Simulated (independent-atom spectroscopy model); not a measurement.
Model calculation of the angle-resolved photoelectron peak ratio of a uniform film on a substrate, with effective attenuation lengths from TPP-2M inelastic mean free paths (nominal band gaps) corrected for elastic scattering by the single-scattering albedo, Dirac-Hartree-Slater cross sections, magic-angle geometry in the dipole approximation. Angles are from the surface normal. Film NiO (6.29 g/cm³) on SrTiO₃ (5.12 g/cm³), photon energy 1486.7 eV, peaks Ni 2p3/2 (film) and Ti 2p3/2 (substrate).

Attenuation lengths: 1.04 nm for the film peak in the film, 1.58 nm for the substrate peak in the film and 1.69 nm in the substrate.

Q: The model is R = R∞·[1 − exp(−d/(L_f cos θ))]/exp(−d/(L_s cos θ)), with L_f and L_s the lengths of the film and substrate peaks in the film, and R∞ = 5.176 the ratio of the two bulk signals. How thick is the film?

```
emission angle (°)  film/substrate ratio
                 0                  8.41
                10                  8.58
                20                  9.14
                30                  10.2
                40                  12.2
                45                  13.8
                50                  16.0
                55                  19.3
```

A: d = 1.3 nm. At normal emission 1 − exp(−d/L_f) = 0.712 and exp(−d/L_s) = 0.438, which gives R ≈ 8.41.
